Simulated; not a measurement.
Here is the system:

hypothetical Ag (diamond), conventional cell a = b = c = 6.038 Å, α = β = γ = 90.00°. The calculation uses the primitive cell of 2 atoms, to which meshes and values per cell refer.

This relaxed cell (volume V₀) is scaled evenly in all directions, its shape held. Symmetry pins the atoms to their sites.

Computed with PBEsol (plane waves to 420 eV, PAW, scalar-relativistic). k mesh 13×13×13 (Γ-centred), Fermi-Dirac smearing 0.05 eV. The energy includes the smearing's −TS. Stress and pressure are positive under compression. Ag was placed on the diamond prototype; in this space group it isn't among the measured cells at hand, so it is a hypothetical phase, unless it forms under other conditions; the measured ambient cells at hand have space group No. 225. Ag was relaxed with its symmetry unable to fall. ΔE is measured from the relaxed starting cell.

The scan covers V/V₀ from 0.940 to 1.060 in 9 points.

Question: What is ΔE at V/V₀ = 1.060?

Answer: 11 meV/atom.

Question: What pressure does the cell carry at V/V₀ = 0.940?

Answer: 3.1 GPa.

Question: What is ΔE at V/V₀ = 0.940?

Answer: 15 meV/atom.

(Under strain, the slope of the energy per volume gives the stress and its curvature an elastic modulus.)
